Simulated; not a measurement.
Nb:
```
Nb
1.0
   -1.63502     1.63502     1.63502
    1.63502    -1.63502     1.63502
    1.63502     1.63502    -1.63502
Nb
1
Cartesian
  0.00000   0.00000   0.00000
```

Relaxed with PBEsol. Special points in fractions of this cell's reciprocal vectors: Γ (0.000, 0.000, 0.000); H (0.500, -0.500, 0.500); N (0.000, 0.000, 0.500); P (0.250, 0.250, 0.250).

Question: List the band energies nearest the Fermi level at these points for PBEsol (plane waves, PAW).

Answer: In eV from the Fermi level; about four levels below and three above (degenerate sets whole), none deeper than 8.9 eV; … stands for higher levels left out; points with the same levels are listed once.

```json
[
 {"k": "Γ", "below": "-5.98", "above": "0.36 0.36 0.36"},
 {"k": "H", "below": "-3.91 -3.91", "above": "…"},
 {"k": "N", "below": "-3.85 -1.75", "above": "2.44 3.42 …"},
 {"k": "P", "below": "-1.10 -1.10 -1.10", "above": "…"}
]
```

Space group Im-3m (bcc (W type)). The PBEsol relaxation kept the symmetry of its start. The run is not spin-polarised. Spin–orbit coupling is left out wherever it is not named.

Potentials: the earlier of the program's two PAW sets. The files were generated under PBE; for other functionals the program regenerates the frozen cores, and for LDA and PBEsol the local potential too.
